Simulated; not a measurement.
LaP₂Pd₂:
```cif
data_La2P4Pd4
_chemical_formula_sum 'La2 P4 Pd4'
_space_group_name_H-M_alt 'I4/mmm'
_space_group_IT_number 139
_space_group_name_Hall '-I 4 2'
_cell_length_a 4.21267
_cell_length_b 4.21267
_cell_length_c 9.94067
_cell_angle_alpha 90.000
_cell_angle_beta 90.000
_cell_angle_gamma 90.000
loop_
_atom_site_label
_atom_site_type_symbol
_atom_site_symmetry_multiplicity
_atom_site_Wyckoff_symbol
_atom_site_fract_x
_atom_site_fract_y
_atom_site_fract_z
_atom_site_occupancy
La1 La 2 a 0.00000 0.00000 0.00000 1
P1 P 4 e 0.00000 0.00000 0.38658 1
Pd1 Pd 4 d 0.00000 0.50000 0.25000 1
```
(The calculation used a cell of 5 atoms; values per cell refer to that cell.)

Relaxed with r²SCAN.

Problem. Which orbitals make up the states near the Fermi level in r²SCAN (plane waves, PAW)?

Solution. Within 0.5 eV of the Fermi level: P 3p 33 %, Pd 4d 31 %, La 5d 20 %, La 4f 6 %. Projections are on Löwdin-orthogonalised atomic valence shells; empty p or d shells of many metals are not among them.

Problem. Tabulate the density of states.

Solution. States/eV per cell of 5 atoms, in 0.25 eV bins, energy from the Fermi level.

```
E (eV)  total  Pd 4d  La 4f  P 3p
------  -----  -----  -----  ----
-7.85    0.00   0.00   0.00  0.00
-7.60    0.03   0.01   0.00  0.02
-7.35    0.23   0.05   0.00  0.14
-7.10    0.49   0.11   0.00  0.29
-6.85    1.14   0.30   0.00  0.67
-6.60    1.86   0.52   0.01  1.09
-6.35    2.98   0.81   0.01  1.78
-6.10    5.00   1.76   0.01  2.54
-5.85    3.40   1.35   0.01  1.61
-5.60    6.67   3.04   0.02  3.02
-5.35    2.39   1.09   0.01  1.04
-5.10    3.18   1.52   0.02  1.29
-4.85    6.06   3.44   0.03  2.04
-4.60    6.25   4.13   0.04  1.64
-4.35    3.63   2.75   0.02  0.62
-4.10    6.06   4.98   0.03  0.58
-3.85    7.35   5.99   0.03  0.64
-3.60    6.55   5.62   0.03  0.42
-3.35    6.50   5.74   0.03  0.33
-3.10    7.82   6.85   0.03  0.45
-2.85    6.51   5.44   0.03  0.51
-2.60    2.79   2.25   0.01  0.24
-2.35    3.93   2.43   0.02  0.73
-2.10    3.17   1.68   0.03  0.85
-1.85    2.12   1.10   0.03  0.55
-1.60    3.47   1.75   0.04  0.87
-1.35    3.75   2.22   0.06  0.83
-1.10    3.34   1.82   0.05  0.84
-0.85    3.65   2.00   0.06  0.86
-0.60    2.31   0.99   0.07  0.66
-0.35    1.91   0.69   0.08  0.61
-0.10    1.62   0.51   0.10  0.55
0.15     1.25   0.35   0.09  0.43
0.40     1.16   0.29   0.11  0.39
0.65     1.14   0.25   0.13  0.35
0.90     2.19   0.32   0.23  0.54
1.15     2.63   0.30   0.35  0.59
1.40     2.21   0.21   0.41  0.46
1.65     2.01   0.16   0.56  0.32
1.90     2.68   0.14   1.32  0.26
2.15     6.27   0.19   4.34  0.26
2.40    19.32   0.30  16.32  0.41
2.65    24.73   0.33  22.19  0.34
```

The first step of the workflow began from a Materials Project structure, measured or hypothetical; the Crystallography Open Database copy checked does not list it. Whether it is the stable phase at ambient conditions was not checked. The r²SCAN relaxation kept the symmetry of its start; whether a distortion lowers the energy is not shown. No spin polarisation was allowed. Scalar-relativistic: spin–orbit coupling is off unless named, which matters more the heavier the elements.

Potentials: the later of the program's two PAW sets.
